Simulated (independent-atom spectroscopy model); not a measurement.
# GdSnRh: ion backscattering

Material: GdSnRh, density 9.958 g/cm³ (from a cell in the Crystallography Open Database). Simulated ion backscattering from a thin film (Rutherford cross sections with L'Ecuyer screening, mean atomic weights, no energy loss or resonances); ideal resolution, and atoms about as light as the ion give no peak.

Conditions: 1.5 MeV ⁴He ions, scattering angle 170°.

```
energy (keV)  assignment  relative intensity  kinematic factor  cross section (b/sr)
        1285          Rh                49.7            0.8569                  4.67
        1312          Sn                61.3            0.8747                  5.76
        1356          Gd               100.0            0.9039                  9.41
```

Q: How do the shares of the listed intensity compare with the atomic fractions?

A: Gd: 47.4 % of the intensity, 33.3 % of the atoms; Sn: 29.0 % of the intensity, 33.3 % of the atoms; Rh: 23.5 % of the intensity, 33.3 % of the atoms. The Rutherford cross section grows roughly as Z².
